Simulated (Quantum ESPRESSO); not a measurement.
# Strain and stress in Al2SiGaNO5

The results below are calculated, not measured. They come from pw.x of Quantum ESPRESSO 7.5, a plane-wave density functional program, with PseudoDojo standard norm-conserving files (v0.5 for PBE, v0.4.1 for LDA and PBEsol). The cells are made up: elements, strain and atom displacements were drawn at random, and nothing was relaxed. There is no spin polarisation, spin-orbit coupling or dispersion term.

The cell has 10 sites of a corundum lattice. Sites 1 to 4 hold Al Si Ga Al; sites 5 to 10 hold N O O O O O. Cell vectors in Å: (2.389, 1.376, 4.334); (-2.393, 1.385, 4.334); (0.005, -2.761, 4.334). Settings: PBE, cutoff 1143 eV, 6 x 5 x 6 k mesh shifted by half a step, Fermi-Dirac smearing of 0.025 eV.

Each run adds a shear xy (given as the tensor component) to one cell, with the atoms carried along; the vectors above are those of run 4. Stress is positive in tension and P is minus a third of its trace. E is the free energy for each atom above the lowest run shown. The last column is band 30 less band 29 at Gamma, from a band step after each run.

```
run  strain (%)  s_xx (GPa)  s_yy (GPa)  s_zz (GPa)  s_xy (GPa)  P (GPa)  E (meV/atom)  level step at Gamma (eV)
  1       -2.24       -9.27      -16.81      -11.88      -10.21    12.65         14.49                     2.880
  3       -0.66       -8.62      -16.34      -11.58       -4.13    12.18          2.06                     2.913
  4       -0.17       -8.57      -16.26      -11.53       -2.25    12.12          0.34                     2.914
  5        0.82       -8.70      -16.21      -11.51        1.54    12.14          0.00                     2.903
  6        1.12       -8.80      -16.22      -11.52        2.69    12.18          0.70                     2.897
  7        1.36       -8.91      -16.23      -11.53        3.61    12.22          1.55                     2.891
  2       -0.98           ?           ?           ?           ?        ?             ?                         ?
```

A rerun of one of these cells at 1437 eV and k mesh 8 x 7 x 8 moved values by no more than 0.003 eV in the cell's energy, 0.02 GPa in stress and 0.002 eV/Å in force.

## Worked fit

A parabola through the six runs shown gives s_xy = -1.60 + 3.83 e - 0.004 e² GPa, with e in per cent and a scatter of 0.01 GPa. The slope is a stiffness of 383 ± 1 GPa for each unit of this strain at e = 0, twice a shear constant under the stress shown, since the tensor component is half the shear angle. The atoms are clamped, and relaxing them would in general lower it. The error is the larger of the fit's own and the change that a cubic makes, rounded up.

## Withheld run

Question: what s_xy should run 2 give?

The fit gives -5.36 GPa. The calculation gave -5.36 GPa.

```
run  strain (%)  s_xx (GPa)  s_yy (GPa)  s_zz (GPa)  s_xy (GPa)  P (GPa)  E (meV/atom)  level step at Gamma (eV)
  2       -0.98       -8.68      -16.41      -11.62       -5.36    12.24          3.66                     2.910
```